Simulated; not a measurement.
Zincblende PbO, relaxed with r2SCAN, was run under altered settings. All numbers are computed, without spin polarisation but where a row says otherwise.

```xyz
2
Lattice="0.0000 2.7988 2.7988 2.7988 0.0000 2.7988 2.7988 2.7988 0.0000" Properties=species:S:1:pos:R:3 pbc="T T T"
Pb    0.0000    0.0000    0.0000
O     1.3994    1.3994    1.3994
```

The base run's other keys:
```yaml
kpoints:
  mp_grid: { grid: [6, 6, 6] }
hamiltonian:
  xc: pbe
scf:
  occupations: { method: fixed }
  n_extra_bands: 4
```

It takes 6 iterations with 869 plane waves at 420 eV and 16 k points, and leaves a mean stress of +2.39 GPa. The gap over this mesh is 0.470 eV. It ran on 4 threads of Arm Neoverse N1, with other jobs on the host.

Outcomes, with energy and stress as changes against the base:
```csv
setting,outcome,ΔF (meV/atom),Δ mean stress (GPa),gap on the mesh (eV),iterations,wall time
scf.mixing.preconditioner: none,converged,0.0,0.00,0.470,6,0.91 s
scf.occupations: gaussian 0.2,converged,-0.2,-0.03,0.472,6,0.86 s
scf.n_extra_bands: 1,converged,0.0,0.00,0.470,6,0.85 s
basis.xc_grid: 3,converged,0.0,0.00,0.470,6,0.94 s
scf.mixing.preconditioner: resta,converged,0.0,0.00,0.470,7,0.94 s
basis.ecutwfc: 900,converged,-3.6,-0.01,0.470,6,1.7 s
scf.occupations: cold 0.001,converged,0.0,0.00,0.470,6,0.9 s
basis.ecutwfc: 250,"converged, warned",+1251,+1.00,0.447,7,0.7 s
basis.ecutwfc: 300,"converged, warned",+239,+0.47,0.455,6,0.7 s
scf.mixing.ndim: 1,converged,0.0,0.00,0.470,18,1.3 s
crystal.symmetry.detect: false,converged,0.0,0.00,0.470,6,3.1 s
scf.occupations: fermi_dirac 0.5,converged,-69,-0.25,–,7,0.87 s
hamiltonian.xc: b3pw,refused,–,–,–,–,0.04 s
```
A dash marks a value that wasn't obtained or can't be compared. Stress is positive in compression. The base took 0.9 s.

- basis.ecutwfc: 900. 2733 plane waves in place of 869. The free energy moves by -3.6 meV an atom, the mean stress by -0.01 GPa and the gap on the mesh by 0.000 eV (to 0.470). The base cutoff was converged to that degree.
- basis.ecutwfc: 250. 411 plane waves in place of 869. The free energy moves by +1251 meV an atom, the mean stress by +1.00 GPa and the gap on the mesh by -0.022 eV (to 0.447). The basis is too small: these are errors of the cutoff. Warned: cutoff below recommended.
- basis.ecutwfc: 300. 531 plane waves in place of 869. The free energy moves by +239 meV an atom, the mean stress by +0.47 GPa and the gap on the mesh by -0.015 eV (to 0.455). The basis is too small: these are errors of the cutoff. Warned: cutoff below recommended.
- scf.occupations: fermi_dirac 0.5. The term −TS is -202 meV an atom. A width of 0.5 eV moves electrons across a gap of 0.47 eV: this is no longer the ground state.
- hamiltonian.xc: b3pw. The input is refused before any iteration. Error: YAML parse error: line 12 column 7: hamiltonian.xc: unknown variant `b3pw`, expected one of […]

Within 1 meV an atom, 0.1 GPa and 0.005 eV of the base stay: scf.mixing.preconditioner: none; scf.occupations: gaussian 0.2; scf.n_extra_bands: 1; basis.xc_grid: 3; scf.mixing.preconditioner: resta; scf.occupations: cold 0.001; scf.mixing.ndim: 1; crystal.symmetry.detect: false.

Spin-orbit coupling is left out; in compounds of Pb, Bi, Tl or Hg it can lower a gap by up to about 1 eV, split its edges or invert the bands.
